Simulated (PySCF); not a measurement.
A molecule has these computed properties:

- highest occupied level (PBE/def2-TZVPD, PySCF; gas phase, geometry B3LYP-D3(BJ)/def2-SVP): -16.77 eV
- orbital gap (PBE/def2-TZVPD, PySCF; gas phase, geometry B3LYP-D3(BJ)/def2-SVP): 4.01 eV
- highest occupied level (HF/def2-TZVPD, PySCF; gas phase, geometry B3LYP-D3(BJ)/def2-SVP): -23.91 eV
- mean static polarisability (PBE/def2-TZVPD, PySCF; gas phase, geometry B3LYP-D3(BJ)/def2-SVP): 31.3 bohr³
- orbital gap (HF/def2-TZVPD, PySCF; gas phase, geometry B3LYP-D3(BJ)/def2-SVP): 15.95 eV
- mean static polarisability (HF/def2-TZVPD, PySCF; gas phase, geometry B3LYP-D3(BJ)/def2-SVP): 24.2 bohr³

### Question
To which candidate do these values belong?
A. ISn+ (SMILES [Sn+][I])
B. HFSn (SMILES [F][SnH])
C. BFO (SMILES O=BF)
D. F3Sn+ (SMILES [F][Sn+]([F])[F])

### Answer
D, F3Sn+ (SMILES [F][Sn+]([F])[F]). The others differ: ISn+ (SMILES [Sn+][I]) has mean static polarisability 63.6 bohr³ (HF/def2-TZVPD, PySCF; gas phase, geometry B3LYP-D3(BJ)/def2-TZVP) and mean static polarisability 64.6 bohr³ (PBE/def2-TZVPD, PySCF; gas phase, geometry B3LYP-D3(BJ)/def2-TZVP); BFO (SMILES O=BF) has highest occupied level -8.71 eV (PBE/def2-TZVPD, PySCF; gas phase, geometry PBE0-D3(BJ)/def2-TZVP) and orbital gap 7.17 eV (PBE/def2-TZVPD, PySCF; gas phase, geometry PBE0-D3(BJ)/def2-TZVP); HFSn (SMILES [F][SnH]) has highest occupied level -9.42 eV (HF/def2-TZVPD, PySCF; gas phase, geometry PBE0-D3(BJ)/def2-TZVP) and mean static polarisability 42.5 bohr³ (HF/def2-TZVPD, PySCF; gas phase, geometry PBE0-D3(BJ)/def2-TZVP).
